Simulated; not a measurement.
Ti₂Pd:
```cif
data_PdTi2
_chemical_formula_sum 'Ti2 Pd1'
_space_group_name_H-M_alt 'P 1'
_space_group_IT_number 1
_cell_length_a 5.45281
_cell_length_b 5.45281
_cell_length_c 5.45281
_cell_angle_alpha 146.729
_cell_angle_beta 146.729
_cell_angle_gamma 47.765
loop_
_space_group_symop_operation_xyz
  'x, y, z'
loop_
_atom_site_label
_atom_site_type_symbol
_atom_site_fract_x
_atom_site_fract_y
_atom_site_fract_z
_atom_site_occupancy
Ti1 Ti 0.66442 0.66442 0.00000 1
Ti2 Ti 0.33558 0.33558 0.00000 1
Pd1 Pd 0.00000 0.00000 0.00000 1
```

Relaxed with DFT-PBE with PAW potentials. Indices refer to the conventional cell of I4/mmm, a = b = 3.1220 Å, c = 9.9719 Å, α = β = γ = 90.00°.

Simulate the powder diffraction pattern (Ag Kα, λ = 0.560885 Å; lines above 1 %) up to 2θ = 30°.

Simulated powder pattern, Ag Kα, λ = 0.560885 Å (kinematic, ideal powder, no thermal factors, no anomalous dispersion; the 30 strongest lines at most, above 1 %, up to 2θ = 30°):

| 2θ (°) | d (Å) | I/Imax (%) | hkl |
|---|---|---|---|
| 6.45 | 4.986 | 17 | (002) |
| 10.80 | 2.979 | 18 | (101) |
| 12.92 | 2.493 | 2.6 | (004) |
| 14.16 | 2.276 | 100 | (103) |
| 14.60 | 2.208 | 46 | (110) |
| 15.97 | 2.019 | 7.3 | (112) |
| 19.21 | 1.681 | 4.8 | (105) |
| 19.43 | 1.662 | 9.7 | (006) |
| 19.54 | 1.653 | 3.3 | (114) |
| 20.70 | 1.561 | 16 | (200) |
| 21.70 | 1.490 | 3.0 | (202) |
| 23.40 | 1.383 | 4.4 | (211) |
| 24.39 | 1.328 | 19 | (116) |
| 24.48 | 1.323 | 1.7 | (204) |
| 24.99 | 1.296 | 1.5 | (107) |
| 25.17 | 1.287 | 33 | (213) |
| 28.39 | 1.144 | 2.9 | (215) |
| 28.54 | 1.138 | 11 | (206) |
| 29.44 | 1.104 | 4.9 | (220) |
| 29.95 | 1.085 | 1.4 | (118) |

The first step of the workflow began from a Materials Project structure, measured or hypothetical; the Crystallography Open Database files this formula in space group No. 139, but the cells were not matched. Whether it is the stable phase at ambient conditions was not checked. The PBE relaxation kept the symmetry of its start; its stability against distortions is not shown here. No spin polarisation was allowed. Axis ratios of metals converge slowly with the k-mesh, so a and c are less sure than the volume.

Potentials: the later of the program's two PAW sets.
